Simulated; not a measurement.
CdSe (zinc blende, F-43m) under volume change, DFT-HSE06 with PAW potentials, scaled uniformly.

```csv
V (Å³/atom),E − E(relaxed) (meV/atom),P (GPa),gap on the k-mesh (eV)
26.388,43.9,5.87,1.70
27.258,___,___,___
28.128,4.4,1.63,1.55
28.998,0.0,-0.01,1.47
29.868,3.9,-1.40,1.40
30.738,14.7,-2.58,1.33
31.608,___,___,___
```

**Question.** Complete the blanks.

**Answer.** 
- 31.608, E − E(relaxed) (meV/atom): 31.5
- 31.608, P (GPa): -3.58
- 31.608, gap on the k-mesh (eV): 1.26
- 27.258, E − E(relaxed) (meV/atom): 18.4
- 27.258, P (GPa): 3.57
- 27.258, gap on the k-mesh (eV): 1.62

**Question.** What does a third-order Birch–Murnaghan fit give for V₀, B₀ and B′?

**Answer.** V₀ = 28.99 Å³/atom, B₀ = 50.4 GPa, B′ = 4.5.

**Question.** How does the gap respond to pressure near equilibrium?

**Answer.** dE_g/d ln V ≈ -2.5 eV, so dE_g/dP = −(dE_g/d ln V)/B₀ ≈ 49 meV/GPa (for the gap sampled on this mesh).

Symmetry was held in the HSE06 relaxation. Spin–orbit coupling is left out wherever it is not named.

Potentials: the later of the program's two PAW sets.
